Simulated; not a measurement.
In the unnamed program at the PBEsol level (PAW), HfO2 in the fluorite structure (Fm-3m) relaxes to a = 5.045 Å. Hf has 8 nearest neighbours from 2.18 Å (cubic); O has 4 nearest neighbours from 2.18 Å (tetrahedral). Its formation energy from the elements is -3.45 eV/atom, with no fitted shifts.

It is gapped at this level: 3.69 eV (direct). The valence maximum lies at X and the conduction minimum at X (3 equivalent valleys). The screened hybrid HSE06 puts the gap at 5.43 eV. Gap from PBEsol with spin–orbit coupling: 3.69 eV. Electrons at the band edge weigh 0.70, 0.70, 1.1 mₑ (principal values). The hole mass is 0.28, 3.0, 3.0 mₑ (principal values).

The bulk modulus is 264 GPa. The relaxed-ion elastic constants in GPa are C11 = 576, C12 = 109, C44 = 69.8. The elastic constants imply a Debye temperature near 493 K. Perturbation theory gives ε∞ = 5.38. Born charges are Hf +5.56, O -2.78 e.

This is a known high-temperature phase of the composition, computed here at zero pressure and temperature. Symmetry was held in the PBEsol relaxation; whether a distortion lowers the energy is not shown. The run is not spin-polarised. The references are the lowest solids computed at this level, not always the standard phases (solids in place of the gases). Scalar-relativistic: spin–orbit coupling is off unless named, which matters more the heavier the elements.

Potentials: the earlier of the program's two PAW sets. The files were generated under PBE; for other functionals the program regenerates the frozen cores, and for LDA and PBEsol the local potential too.
